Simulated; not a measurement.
A starting guess for TiTe₂:

```xyz
3
Lattice="1.7323 1.0002 6.7073 -1.7323 1.0002 6.7073 0.0000 -2.0003 6.7073" Properties=species:S:1:pos:R:3 pbc="T T T"
Ti     0.0000     0.0000     0.0000
Te     0.0000     0.0000    15.1378
Te     0.0000     0.0000    11.6909
```

Q: What pressure and largest force component does DFT-PBE with PAW potentials find here?

A: 16.0 GPa and 1.75 eV/Å.

Q: Cell and atoms are relaxed under the start's symmetry. What changes?

A: The volume grows by 23.2 % and the energy changes by -219 meV/atom; space group R3m. Structure at the end of this first relaxation, on a coarse k-mesh:
```xyz
3
Lattice="1.8843 1.0879 6.9822 -1.8843 1.0879 6.9822 0.0000 -2.1758 6.9822" Properties=species:S:1:pos:R:3 pbc="T T T"
Ti     0.0000     0.0000     0.0046
Te     0.0000     0.0000    15.7299
Te     0.0000     0.0000    12.1937
```

The cell is a constructed one: a structure type filled with these elements; neither database checked (COD, Materials Project) lists it. COD files the formula under space group No. 164, so this cell is another polymorph or a model. Its standing as an ambient phase is unchecked. The PBE relaxation kept the symmetry of its start; its stability against distortions is not shown here. The run is not spin-polarised. A crystal of weakly bound layers computed without a dispersion correction: the cell and the soft elastic constants depend strongly on that. Scalar-relativistic: spin–orbit coupling is off unless named, which matters more the heavier the elements.

Potentials: the later of the program's two PAW sets.
